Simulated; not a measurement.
## Polymorphs of SnO

4 relaxations of SnO ended in 3 distinct structures. Level of theory: PBE-D3(BJ) (plane waves to 420 eV, PAW, scalar-relativistic).

```csv
#,space group,Pearson,type,E − E(lowest) (eV/atom),V (Å³/atom),"gap (eV, no SOC)",runs ending here
1,P4/nmm,tP4,–,0.00,17.52,0.00,2
2,Cmcm,oS8,–,0.07,20.82,1.04,1
3,I4/mmm,tI8,–,0.10,24.88,2.20,1
```

P4/nmm, tP4 is the lowest of the structures calculated here.

Space group P4/nmm, origin choice 1 (No. 129); a = 3.837 Å, b = 3.837 Å, c = 4.759 Å, α = 90.00°, β = 90.00°, γ = 90.00°

| atom | site | symmetry | x | y | z |
|---|---|---|---|---|---|
| Sn | 2c | 4mm | 0.5000 | 0.0000 | 0.2434 |
| O | 2a | -4m2 | 0.0000 | 0.0000 | 0.0000 |

Each run could gain symmetry but not lose that of its start, so entries can be saddle points. From databases, or of a type measured for this composition: P4/nmm, tP4; the others are generated cells (placed on structure types, drawn at random, substituted or restacked) that were not matched to a known phase here. Static energies at zero pressure. Each cell has its own k-point mesh; energy differences are given only to the digits this allows. No spin polarisation in the result.
